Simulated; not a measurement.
CaF₂:
```xyz
3
Lattice="0.0000 2.7102 2.7102 2.7102 0.0000 2.7102 2.7102 2.7102 0.0000" Properties=species:S:1:pos:R:3 pbc="T T T"
Ca     0.0000     0.0000     0.0000
F      4.0652     4.0652     4.0652
F      1.3551     1.3551     1.3551
```

Relaxed with PBEsol. Independent-particle spectrum: no excitons, no local fields, no scissors shift; 0.1 eV broadening; ε₁ of the summed bands alone.

**Question.** Tabulate the dielectric function from plane-wave PAW PBEsol.

**Answer.** 

| E (eV) | ε₁ xx | ε₂ xx |
|---|---|---|
| 0.0 | 2.22 | 0.00 |
| 0.5 | 2.22 | 0.00 |
| 1.0 | 2.23 | 0.00 |
| 1.5 | 2.24 | 0.00 |
| 2.0 | 2.25 | 0.00 |
| 2.5 | 2.27 | 0.00 |
| 3.0 | 2.30 | 0.00 |
| 3.5 | 2.33 | 0.00 |
| 4.0 | 2.37 | 0.00 |
| 4.5 | 2.41 | 0.00 |
| 5.0 | 2.47 | 0.00 |
| 5.5 | 2.55 | 0.00 |
| 6.0 | 2.64 | 0.00 |
| 6.5 | 2.77 | 0.00 |
| 7.0 | 2.95 | 0.00 |
| 7.5 | 3.33 | 0.06 |
| 8.0 | 3.47 | 0.40 |
| 8.5 | 3.67 | 0.55 |
| 9.0 | 3.97 | 0.68 |
| 9.5 | 5.68 | 1.43 |
| 10.0 | 4.51 | 4.21 |
| 10.5 | 2.33 | 5.00 |
| 11.0 | -0.74 | 4.19 |
| 11.5 | 0.23 | 2.96 |
| 12.0 | -0.19 | 2.47 |

**Question.** From ε at 8.1 eV (xx: 3.50 + 0.43i), find n, k, the normal reflectivity and the absorption coefficient.

**Answer.** n = 1.87, k = 0.115, R = 9 %, α = 2kE/ħc = 94000 cm⁻¹.

With all bands, ε∞ without local fields is 2.42. DFPT, with local fields, gives 2.32.

Space group Fm-3m (fluorite). The cell was relaxed with PBEsol under the symmetry of its start; phonons on a q-mesh show no instability.

Potentials: the earlier of the program's two PAW sets. The files were generated under PBE; for other functionals the program regenerates the frozen cores, and for LDA and PBEsol the local potential too.
